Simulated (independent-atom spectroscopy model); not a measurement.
Simulated survey. Each area is atoms × Dirac-Hartree-Slater cross section × dipole angular factor (unpolarised light) × TPP-2M mean free path, with flat transmission and tabulated elemental binding energies, so there are no chemical shifts. The TPP-2M gap parameter is 1.3 eV. Listed are full shells bound by more than 14 eV, with kinetic energy above 150 eV and area above 1 % of the strongest (a doublet is listed only if both partners pass the cuts on binding and kinetic energy, and then whole if its stronger partner passes 1 %); Auger lines and the 2s levels of N, O and F are left out, and shallow levels are bands in real solids. Conditions: photon energy 1486.7 eV, 54.7° between source and analyser; density 7.5 g/cm³.

Problem. Every element of the compound shows at least one peak. Which elements are present, and in what ratio?

```csv
binding energy (eV),relative intensity
31.4,63.4
33.6,49.9
36.8,9.5
45.3,4.2
75.6,4.4
162.5,23.9
163.6,12.2
230.9,30.2
243.5,100.0
255.9,68.6
423.6,48.0
490.4,18.5
594.1,14.9
```

In this model the signal per atom, relative to the largest, is 1.00 for the peak at 243.5, 0.151 for the peak at 230.9.

Solution. WS₂. Assignments: 31.4 W 4f7/2, 33.6 W 4f5/2, 36.8 W 5p3/2, 45.3 W 5p1/2, 75.6 W 5s, 162.5 S 2p3/2, 163.6 S 2p1/2, 230.9 S 2s, 243.5 W 4d5/2, 255.9 W 4d3/2, 423.6 W 4p3/2, 490.4 W 4p1/2, 594.1 W 4s. Intensity over signal per atom gives W 100.0/1.00 ≈ 100, S 30.2/0.151 ≈ 200, in the ratio 1 : 2.
